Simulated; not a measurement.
A decomposition energy, worked out: MnNbB3

The calculation used DFT PBE, scalar-relativistic, plane waves, PAW. All cells share a 420 eV cutoff and Γ-centred k meshes spaced about 0.3 Å⁻¹ or finer (0.25 for metals, 2π included). Spin is collinear in cells that carry moments; the others ran without spin or lost their moments.

Formation energies are uncorrected and refer to the elements' standard structures at the same level.

These are static total energies at zero pressure. The magnetic state reached may not be the lowest.

A trial structure of MnNbB3 (reached from: GaNi3As type (P-6m2), changed on relaxing; relaxed: space group Amm2 (No. 38), a = 4.693 Å, b = 2.965 Å, c = 6.766 Å) has a formation energy of -0.221 eV/atom. It holds B–B chains (shortest 1.80 Å). At its composition the lowest mixture among the elements and 12 reference phases computed alike (others may be missing) consists of these:

| phase | source | ΔE_f (eV/atom) |
| --- | --- | --- |
| MnB (Pnma) | COD | -0.489 |
| NbB2 (P6/mmm) | Materials Project | -0.731 |

Task: Write the balanced decomposition and find its energy per atom, per formula unit and per mole of formula units.

Result: Balancing Mn, Nb and B gives MnNbB3 → MnB + NbB2. The left side holds 5 atoms, and the products take 2/5 (MnB) and 3/5 (NbB2) of them. The mixture therefore lies at 2/5 × (-0.489) + 3/5 × (-0.731) = -0.634 eV/atom. The reaction energy is -0.634 − (-0.221) = -0.413 eV/atom. Times 5 atoms that is -2.065 eV per MnNbB3, and times 96.485 it is -199 kJ per mole of MnNbB3. Decomposition is downhill, so the trial structure is unstable against this mixture.
